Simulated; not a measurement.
Rb₂BrCl₆, settings compared

input.yaml:

```yaml
crystal:
  lattice:
    - [0.0, 5.039594, 5.039594]
    - [5.039594, 0.0, 5.039594]
    - [5.039594, 5.039594, 0.0]
  atoms:
    - { symbol: Br, position: [0.0, 0.0, 0.0] }
    - { symbol: Cl, position: [0.7601, 0.2399, 0.2399] }
    - { symbol: Cl, position: [0.2399, 0.7601, 0.2399] }
    - { symbol: Cl, position: [0.2399, 0.7601, 0.7601] }
    - { symbol: Cl, position: [0.7601, 0.2399, 0.7601] }
    - { symbol: Cl, position: [0.2399, 0.2399, 0.7601] }
    - { symbol: Cl, position: [0.7601, 0.7601, 0.2399] }
    - { symbol: Rb, position: [0.25, 0.25, 0.25] }
    - { symbol: Rb, position: [0.75, 0.75, 0.75] }
  symmetry: { tolerance: 0.0003 }
kpoints:
  mp_grid: { grid: [3, 3, 3], shift: [0, 0, 0] }
magnetization:
  spin_polarized: false
scf:
  occupations: { method: fermi_dirac, width: 0.0266 }
hamiltonian:
  pseudopotentials: { kind: paw }
  xc: r2scan
basis:
  ecutwfc: 500
output:
  forces: true
  stress: true
  eigenvalues: true
```

Run with:

```bash
dft run input.yaml --threads 1 --pin off --max-ram 2560MiB --backend cpu --events-out ev --progress --plain --runs-dir out
```

Origin of the cell: a known structure type with other elements, at an estimated volume, so it need not be a known compound.

Output of this run (shortened):

```
Pseudopotentials: kind: paw
Pseudopotential: Br, paw, valence charge 7, recommended cutoff 500 eV (meta_gga), Br.paw
Pseudopotential: Cl, paw, valence charge 7, recommended cutoff 500 eV (meta_gga), Cl.paw
Pseudopotential: Rb, paw, valence charge 9, recommended cutoff 500 eV (meta_gga), Rb.paw
Functional definition: r2SCAN
  exchange = r2scan_x(k0 = k0, k1 = k1, a1 = a1)
  correlation = r2scan_c
Crystal: 9 atoms, lattice volume = 255.986 Å³
Basis set: ecut = 500 eV, 6423 PW (Γ), exchange–correlation on 216×216×216 points (64 copies of the dense FFT grid, shifted against one another)
Bands: 43, of which v1, the nominal top of the filled ones, is band 34 counted from 1 (33 counted from 0)
Symmetry: 48 space group operations
[… 11 lines left out …]
Initial density: superposition of atomic densities (neutral atoms: chi_scale 0, normalization atom), corrected by the library's trained network
Functional: x = r2scan, c = r2scan; τ floored in thin density (d = 2e-4 eV/Å³)
SCF iter   1: F=—  HF=-15857.852183 eV  Δρ=5.07e-3  dr2=7.04e-2  dr2_τ=3.67e-2  defer=2
SCF iter   2: F=—  HF=-15857.898251 eV  Δρ=2.46e-3  dr2=2.44e-2  dr2_τ=9.87e-4  defer=10
SCF iter   3: F=—  HF=-15857.896663 eV  Δρ=1.72e-3  dr2=2.06e-2  dr2_τ=1.48e-4  defer=6
SCF iter   4: F=—  HF=-15857.894378 eV  Δρ=1.33e-3  dr2=9.85e-3  dr2_τ=7.00e-5  defer=6
SCF iter   5: F=—  HF=-15857.892769 eV  Δρ=6.54e-4  dr2=3.61e-3  dr2_τ=5.04e-5  defer=6
SCF iter   6: F=—  HF=-15857.891986 eV  Δρ=1.61e-4  dr2=1.94e-4  dr2_τ=3.55e-6  defer=6
SCF iter   7: F=—  HF=-15857.891995 eV  Δρ=6.07e-5  dr2=1.51e-5  dr2_τ=1.53e-6  defer=6
SCF iter   8: F=—  HF=-15857.891912 eV  Δρ=1.23e-5  dr2=3.63e-7  dr2_τ=3.98e-8  defer=6
SCF iter   9: F=-15857.891912 eV  HF=-15857.891912 eV  Δρ=1.71e-6  dr2=5.46e-9  dr2_τ=1.30e-9
SCF 1 converged in 9 iterations: F = -15857.891912 eV  dr2 = 5.46e-9
SCF converged after 9 iterations
Free energy (F): -15857.891912 eV
Harris-Foulkes:  -15857.891912 eV  (|F-HF|=9.91e-9)
Internal energy: -15857.874599 eV  (E = F + TS)
E sigma→0 (E₀):  -15857.883255 eV
Entropy (-TS):   -0.017314 eV (-1.924 meV/atom)
Fermi energy:    3.826232 eV
--- Per-component energies (eV) ---
  E_band       = -357.491573
  E_kinetic    = 1479.760652
  E_local      = -2816.826083  (includes V_loc(G=0)·N_el)
  E_nonlocal   = 585.143440
  E_hartree    = 803.104618
  E_xc         = -1119.989403
  E_vxc        = -1219.807073  (∫ρ·V_xc dr)
  E_paw        = -11539.045354  (= ΣΔE_a)
  E_vpaw       = -57.213236  (= ΣTr[D̂ρ^β])
  E_aug_tail   = 0.000222  (compensation charges beyond the density's cutoff)
  E_vtau       = 65.243081  (kinetic-family band-sum trace: ∫τ·v_τ [+ j·A + Jᵃ·Aᵃ] dr)
  E_ewald      = -3248.752201
  E_core_change = -1.270489  (= ΣΔE_core)
  E_smearing   = -0.017314  (= −TS)
  Σ components = -15857.891912   (vs F -15857.891912, Δ=0.00e0)
--- Forces (eV/Å), atoms counted from 1 ---
  atom   1  Br    -0.000000     0.000000    -0.000000
[… 3 lines left out …]
  atom   5  Cl     0.000000    -0.939153     0.000000
  atom   6  Cl     0.000000    -0.000000     0.939153
  atom   7  Cl     0.000000     0.000000    -0.939153
  atom   8  Rb     0.000000     0.000000     0.000000
  atom   9  Rb     0.000000     0.000000     0.000000
  max |Σ_I F_I| component: 2.22e-16 eV/Å
--- Stress (GPa, compression-positive) ---
        2.102379      -0.000000      -0.000000
        0.000000       2.102379      -0.000000
        0.000000      -0.000000       2.102379
  P = ⅓ Tr σ = 2.1024 GPa (21.024 kbar)
```

The same input was run again with these changes:

1. `scf.mixing.algorithm` default → broyden; `scf.mixing.beta` default → 0.05; `scf.occupations.method` fermi_dirac → cold; `scf.occupations.width` 0.0266 → 0.15
2. `magnetization` { spin_polarized: false } → { spin_polarized: true } (starts: small); `hamiltonian.xc` r2scan → rpbe; `crystal.symmetry` { tolerance: 0.0003 } → { detect: false }; typed moments: Br1 0.2, Cl2 0.2, Cl3 0.2, Cl4 0.2, Cl5 0.2, Cl6 0.2, Cl7 0.2, Rb8 0.2, Rb9 0.2
3. `scf.convergence.dr2_threshold` default → 1.0e-11; `scf.algorithm` default → density_mixing; typed moments: none
4. `crystal.lattice` scaled; `scf.max_iter` default → 50

```csv
run,end,SCF iterations,P (GPa),max force component (eV/Å),moment (μB),ΔE(σ→0) (meV/atom)
base,converged,9,2.10,0.939,–,0
1,converged,18,2.10,0.940,–,-0.92
2,converged,16,5.03,1.033,0.36,–
3,converged,11,2.10,0.939,–,0.00
4,converged,7,99.80,12.026,–,–
```

Energies are compared only where functional, datasets, charge and starting cell are the same.

Not properties of the system: run 4 (a lattice far too small).

Caveats of the base run: no moments, though an odd count or open d shells may carry them; the k mesh is coarse if the cell is a metal.

Run 2: forces of this functional can be a tenth off on datasets made under PBE; one start, so the magnetic state may not be the lowest.

The base run ran for 11 s on 1 thread of Intel(R) Xeon(R) Platinum 8488C (Sapphire Rapids), on a shared host, peak memory 1.2 GiB, from the program's own first density.
